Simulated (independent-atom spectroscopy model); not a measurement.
Calculated thin-foil intensities (RBEB ionisation, xraylib yields and rates) for an ideal detector. Only a fixed set of main lines is modelled (Kα, Kβ; from Sc Lℓ, Lη, Lα, Lβ1-4,6,15, Lγ1-3; from Gd Mα and Mβ, which are rough), and Siegbahn partners within 80 eV are merged at their weighted mean. Lines under 0.5 % are left out. Conditions: 60 keV beam, spectrum up to 20 keV.

Question: Every element of the compound shows at least one peak. Which elements are present, and in what ratio?

| energy (keV) | relative intensity |
| --- | --- |
| 2.010 | 95.1 |
| 2.136 | 4.2 |
| 2.905 | 3.7 |
| 3.112 | 1.1 |
| 3.286 | 100.0 |
| 3.487 | 38.9 |
| 3.559 | 10.0 |
| 3.608 | 0.74 |
| 3.714 | 11.0 |
| 3.922 | 4.4 |
| 4.160 | 1.9 |

In this model the signal per atom, relative to the largest, is 0.951 for the peak at 2.010, 1.00 for the peak at 3.286.

Answer: InP. Assignments: 2.010 P Kα1,2, 2.136 P Kβ1,3, 2.905 In Lℓ, 3.112 In Lη, 3.286 In Lα1,2, 3.487 In Lβ1, 3.559 In Lβ3,4, 3.608 In Lβ6, 3.714 In Lβ2,15, 3.922 In Lγ1, 4.160 In Lγ2,3. Intensity over signal per atom gives P 95.1/0.951 ≈ 100, In 100.0/1.00 ≈ 100, in the ratio 1 : 1.
